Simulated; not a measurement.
Sn (simple hexagonal, P6/mmm) at seven volumes, the unnamed program at the PBEsol level (PAW), shape and atoms relaxed at each. One row is withheld.

| V (Å³/atom) | P (GPa) |
|---|---|
| 24.459 | 6.49 |
| 25.265 | ? |
| 26.071 | 1.72 |
| 26.878 | -0.09 |
| 27.684 | -1.58 |
| 28.490 | -2.84 |
| 29.297 | -3.92 |

Problem. Fit the shown pressures and predict the withheld one.

Solution. P = (3/2)B₀(x^(7/2) − x^(5/2))[1 + (3/4)(B′ − 4)(x − 1)] with x = (V₀/V)^(2/3). Least squares on the six rows gives V₀ = 26.838 Å³/atom, B₀ = 55.4 GPa, B′ = 4.98. At V = 25.265, x = 1.0411 and P = 3.89 GPa. The run itself gave 3.90 GPa.

The start of the workflow was typed in or built on a structure type; neither database checked (COD, Materials Project) lists it. It is not the phase usual at ambient conditions (space group No. 141). The PBEsol relaxation kept the symmetry of its start; whether a distortion lowers the energy is not shown. Spin–orbit coupling is left out wherever it is not named.

Potentials: the earlier of the program's two PAW sets. The files were generated under PBE; for other functionals the program regenerates the frozen cores, and for LDA and PBEsol the local potential too.
